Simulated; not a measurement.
Theory: DFT PBE, scalar-relativistic, plane waves, PAW. Cutoff 420 eV, Γ-centred meshes of about 0.25 Å⁻¹ or finer for metals and 0.3 Å⁻¹ for insulators (2π included), Gaussian smearing. No spin polarisation.

Structures of Hf3Ge, relaxed with PBE:

A.

```cif
data_structure
_symmetry_space_group_name_H-M 'Cmcm'
_symmetry_Int_Tables_number 63
_cell_length_a 3.5957
_cell_length_b 10.7173
_cell_length_c 8.5634
_cell_angle_alpha 90.000
_cell_angle_beta 90.000
_cell_angle_gamma 90.000
_cell_volume 330.00
loop_
_atom_site_label
_atom_site_type_symbol
_atom_site_symmetry_multiplicity
_atom_site_Wyckoff_symbol
_atom_site_fract_x
_atom_site_fract_y
_atom_site_fract_z
_atom_site_occupancy
Hf1 Hf 4 c 0.50000 0.06099 0.75000 1
Hf2 Hf 8 f 0.50000 0.36406 0.54019 1
Ge1 Ge 4 c 0.00000 0.26590 0.75000 1
```

B.

```cif
data_structure
_symmetry_space_group_name_H-M 'P4/mmm'
_symmetry_Int_Tables_number 123
_cell_length_a 3.5503
_cell_length_b 3.5503
_cell_length_c 6.4256
_cell_angle_alpha 90.000
_cell_angle_beta 90.000
_cell_angle_gamma 90.000
_cell_volume 80.99
loop_
_atom_site_label
_atom_site_type_symbol
_atom_site_symmetry_multiplicity
_atom_site_Wyckoff_symbol
_atom_site_fract_x
_atom_site_fract_y
_atom_site_fract_z
_atom_site_occupancy
Hf1 Hf 2 h 0.50000 0.50000 0.77343 1
Hf2 Hf 1 b 0.00000 0.00000 0.50000 1
Ge1 Ge 1 a 0.00000 0.00000 0.00000 1
```

C.

```cif
data_structure
_symmetry_space_group_name_H-M 'Pm-3m'
_symmetry_Int_Tables_number 221
_cell_length_a 4.3116
_cell_length_b 4.3116
_cell_length_c 4.3116
_cell_angle_alpha 90.000
_cell_angle_beta 90.000
_cell_angle_gamma 90.000
_cell_volume 80.15
loop_
_atom_site_label
_atom_site_type_symbol
_atom_site_symmetry_multiplicity
_atom_site_Wyckoff_symbol
_atom_site_fract_x
_atom_site_fract_y
_atom_site_fract_z
_atom_site_occupancy
Hf1 Hf 3 c 0.00000 0.50000 0.50000 1
Ge1 Ge 1 a 0.00000 0.00000 0.00000 1
```

With PBE the energies per atom relative to A are: B +153 meV, C +174 meV.

Problem. What do the differences become with r2SCAN (500 eV) at these PBE geometries?

Solution. The order stays A < B < C.

| cell | group | coarse PBE screen (meV/atom, to 10) | PBE, fine mesh (meV/atom) | r2SCAN at the PBE cell (meV/atom) | r2SCAN pressure (GPa) | gap PBE (eV) | gap r2SCAN (eV) |
| --- | --- | --- | --- | --- | --- | --- | --- |
| A | Cmcm | 0 | 0 | 0 | -1.7 | 0.00 | 0.00 |
| B | P4/mmm | 150 | 153 | 181 | -1.6 | 0.00 | 0.00 |
| C | Pm-3m | 160 | 174 | 208 | -2.0 | 0.00 | 0.00 |

Energies count from A, gaps are read on the mesh, and pressure is positive in compression.

For metals, differences of a few meV/atom aren't resolved. Spin–orbit coupling, which can matter for Hf, is left out. With atoms moved at random, A came back. B and C had no clear such test and can be saddle points.

Wall times, where recorded: r2SCAN single point (3 runs, 4 to 8 atoms), 9.3 s to 1.8 min each on one thread; PBE cell relaxation (3 runs, 4 to 8 atoms), 23 s to 4.3 min each on one thread; PBE phonon run, 12 min on 3 threads. They ran on Intel Xeon 6975P-C (Granite Rapids). Launch command of the longest: `dft run input.yaml --threads 3 --pin off --max-ram 7680MiB --backend cpu --events-out ev --progress --plain --runs-dir out`. Each time covers all that its run computed. The hosts were shared, and the program was a development build.
